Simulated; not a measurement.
# ErIrO3: competing structures

Level of theory: DFT PBE, scalar-relativistic, plane waves, PAW, and for the lanthanide a 4f-in-core norm-conserving potential. Settings: cutoff 770 eV, Γ-centred meshes spaced at most about 0.3 Å⁻¹, and about 0.25 Å⁻¹ or finer for metals (2π included), Gaussian smearing. Spin is collinear in cells that carry moments; the others ran without spin or lost their moments.

Energies over the elements count from the elements' standard structures at the same level (O₂ as a molecule), with no fitted energy shifts.

All energies are static (0 K, no zero-point motion). The comparison covers the computed candidates alone. Spin–orbit coupling, which can matter for Ir, is left out. Another magnetic order may lie lower.

Invented guesses were relaxed alike, and ends that match in structure, energy and magnetic state were merged. ΔE counts from the first row. Coordination counts O atoms around Er and Ir (those within 1.25 times the shortest such distance or 1.15 times the sum of covalent radii, 1.27 where that leaves under three; a plus sign parts nearer from farther groups; the shortest distance is added where it exceeds 1.18 times the sum of covalent radii). The ends were matched against large subsets of the Crystallography Open Database and the Materials Project, so a missing match doesn't prove that a structure is unreported.

| # | reached from | type and space group | atoms | Å³/atom | coordination | ΔE (meV/atom) | gap on mesh (eV) | moments | in databases |
| --- | --- | --- | --- | --- | --- | --- | --- | --- | --- |
| 1 | CsInBr3 type (P4mm) | P4mm (No. 99) | 5 | 13.2 | Er 4+4, Ir 6 | 0 | 0.00 | none | no match |
| 2 | NdCrO3 type (Pm-3m) | cubic perovskite, Pm-3m (No. 221) | 5 | 12.4 | Er 12, Ir 6 | 208 | 0.00 | none | no match |
| 3 | random cell | cubic perovskite, Pm-3m (No. 221) | 5 | 15.5 | Er 6, Ir 12 from 3.0 Å | 1109 | 0.00 | parallel, 2.4 μB | no match |

The lowest: Space group P4mm (No. 99), tetragonal, a = 3.923 Å, c = 4.273 Å. Er is surrounded by 4 O at 2.30 Å, 4 O at 2.83 Å and 4 Ir at 3.20 Å; around Ir lie 6 O at 2.00–2.17 Å and 4 Er at 3.20 Å; O on a site of symmetry 2mm has 2 Ir at 2.00 Å and 2 Er at 2.30 Å; O on a site of symmetry 4mm is surrounded by 2 Ir at 2.11–2.17 Å. Its energy over the elements is −1.55 eV/atom. A negative formation energy is needed for stability but isn't enough: competing phases decide. An observed structure of this formula, if there is one, may be missing.

```xyz
5
Lattice="3.9234 0.0000 0.0000 0.0000 3.9234 0.0000 0.0000 0.0000 4.2726" Properties=species:S:1:pos:R:3 pbc="T T T"
Er    1.9617    1.9617    3.7235
Ir    0.0000    0.0000    2.1375
O     0.0000    1.9617    2.5265
O     0.0000    0.0000    0.0310
O     1.9617    0.0000    2.5265
```

The second: Space group Pm-3m (No. 221), cubic, a = 3.955 Å. Er has 12 O at 2.80 Å and 8 Ir at 3.43 Å; Ir has 6 O at 1.98 Å and 8 Er at 3.43 Å; O has 2 Ir at 1.98 Å, 4 Er at 2.80 Å and 8 O at 2.80 Å. Counting O atoms around Er and Ir, the first has Er 4+4, Ir 6 and the second has Er 12, Ir 6. Cells relaxed within their symmetry can be saddle points. Some structure types and database cells were kept out of the candidates from the start, so a known form may be missing.

The lanthanide is trivalent by construction, without f bands, f moments or other valences. The reference runs of the other elements, and any phases without the lanthanide, used 420 eV, which shifts energies against them by under 10 meV/atom. The lanthanide's reference is the lowest of its hcp, dhcp and fcc cells.
